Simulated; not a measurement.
With plane-wave PAW PBE+D3(BJ), SiS2 in the orthorhombic phase (Ibam; S on 8j, Si on 4a) relaxes to a = 5.413 Å, b = 9.551 Å, c = 5.527 Å. S has 2 nearest neighbours from 2.14 Å (bent); Si has 4 nearest neighbours from 2.14 Å (tetrahedral). Against the elements it lies at -0.66 eV/atom, with no fitted shifts.

The Kohn–Sham gap is 2.61 eV (indirect). The screened hybrid HSE06 puts the gap at 3.71 eV. Electrons at the band edge weigh 0.69, 0.75, 2.0 mₑ (principal values). The hole mass is 1.1, 1.3, 3.1 mₑ (principal values).

The bulk modulus is 12.0 GPa. Bader charges are S -1.28, Si +2.56 e.

The PBE+D3(BJ) relaxation kept the symmetry of its start. The references are the lowest solids computed at this level, not always the standard phases.

Potentials: the later of the program's two PAW sets.
